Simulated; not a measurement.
NiH:
```yaml
crystal:
  lattice:
    - [0.00000, 1.86139, 1.86139]
    - [1.86139, 0.00000, 1.86139]
    - [1.86139, 1.86139, 0.00000]
  atoms:
    - { symbol: Ni, position: [0.00000, 0.00000, 0.00000] }
    - { symbol: H, position: [0.50000, 0.50000, 0.50000] }
```

Relaxed with PBE. Special points in fractions of this cell's reciprocal vectors: Γ (0.000, 0.000, 0.000); X (0.500, 0.000, 0.500); U (0.625, 0.250, 0.625); K (0.375, 0.375, 0.750); L (0.500, 0.500, 0.500); W (0.500, 0.250, 0.750).

Question: List the band energies nearest the Fermi level at these points for plane-wave PAW PBE.

Answer: In eV from the Fermi level; about four levels below and three above (degenerate sets whole), none deeper than 8.9 eV; … stands for higher levels left out; points with the same levels are listed once.

```json
[
 {"k": "Γ", "below": "-1.98 -1.98 -1.98 -1.16 -1.16", "above": "14.38 …"},
 {"k": "X", "below": "-3.56 -0.55 -0.26 -0.26", "above": "0.38 3.60 …"},
 {"k": "U", "below": "-3.40 -2.08 -1.12 -0.48", "above": "2.43 3.65 …"},
 {"k": "L", "below": "-2.21 -2.21 -0.47 -0.47", "above": "3.64 …"},
 {"k": "W", "below": "-2.79 -2.79 -1.38 -0.26", "above": "3.06 …"}
]
```

Space group Fm-3m (rock salt). The workflow started from a Materials Project entry (that database holds measured and hypothetical structures alike); the Crystallography Open Database copy checked does not list it. Whether it is the stable phase at ambient conditions was not checked. The cell was relaxed with PBE under the symmetry of its start; its stability against distortions is not shown here. No spin polarisation was allowed.

Potentials: the later of the program's two PAW sets.
